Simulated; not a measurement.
ZrCl$_{4}$:
```yaml
crystal:
  lattice:
    - [6.36513, 0.00000, 0.00000]
    - [0.00000, 7.47734, 0.00000]
    - [-2.03304, 0.00000, 5.93931]
  atoms:
    - { symbol: Zr, position: [0.00000, 0.83034, 0.75000] }
    - { symbol: Zr, position: [0.00000, 0.16966, 0.25000] }
    - { symbol: Cl, position: [0.74434, 0.36641, 0.01899] }
    - { symbol: Cl, position: [0.25566, 0.63359, 0.98101] }
    - { symbol: Cl, position: [0.25566, 0.36641, 0.48101] }
    - { symbol: Cl, position: [0.74434, 0.63359, 0.51899] }
    - { symbol: Cl, position: [0.22691, 0.89381, 0.49942] }
    - { symbol: Cl, position: [0.77309, 0.10619, 0.50058] }
    - { symbol: Cl, position: [0.77309, 0.89381, 0.00058] }
    - { symbol: Cl, position: [0.22691, 0.10619, 0.99942] }
```

Relaxed with r²SCAN+D4. Special points in fractions of this cell's reciprocal vectors: Γ (0.000, 0.000, 0.000); Z (0.000, 0.500, 0.000); D (0.000, 0.500, 0.500); B (0.000, 0.000, 0.500); A (-0.500, 0.000, 0.500); E (-0.500, 0.500, 0.500); C2 (-0.500, 0.500, 0.000); Y2 (-0.500, 0.000, 0.000).

Q: List the band energies nearest the valence-band maximum at these points for the unnamed program at the r²SCAN+D4 level (PAW).

A: In eV from the valence-band maximum; about four levels below and three above (degenerate sets whole), none deeper than 8.9 eV; points with the same levels are listed once.

| k | below | above |
|---|---|---|
| Γ | -0.35 -0.26 -0.04 0.00 | 4.09 4.16 4.29 |
| Z | -0.38 -0.29 -0.26 -0.20 | 4.09 4.27 4.27 |
| D | -0.41 -0.41 -0.28 -0.28 | 4.27 4.27 4.36 4.36 |
| B | -0.30 -0.30 -0.14 -0.14 | 4.18 4.18 4.35 4.35 |
| A | -0.45 -0.45 -0.03 -0.03 | 4.13 4.13 4.31 4.31 |
| E | -0.27 -0.27 -0.17 -0.17 | 4.20 4.20 4.30 4.30 |
| C2 | -0.42 -0.39 -0.26 -0.25 | 4.06 4.27 4.32 |
| Y2 | -0.35 -0.33 -0.24 -0.22 | 4.20 4.21 4.21 |

Space group P2/c. The workflow started from a Materials Project entry (that database holds measured and hypothetical structures alike); the Crystallography Open Database files this formula in space group No. 13, but the cells were not matched. Whether it is the stable phase at ambient conditions was not checked. The cell was relaxed with r²SCAN+D4 under the symmetry of its start; whether a distortion lowers the energy is not shown. No spin polarisation was allowed. Spin–orbit coupling is left out wherever it is not named.

Potentials: the earlier of the program's two PAW sets. The files were generated under PBE; for other functionals the program regenerates the frozen cores, and for LDA and PBEsol the local potential too.
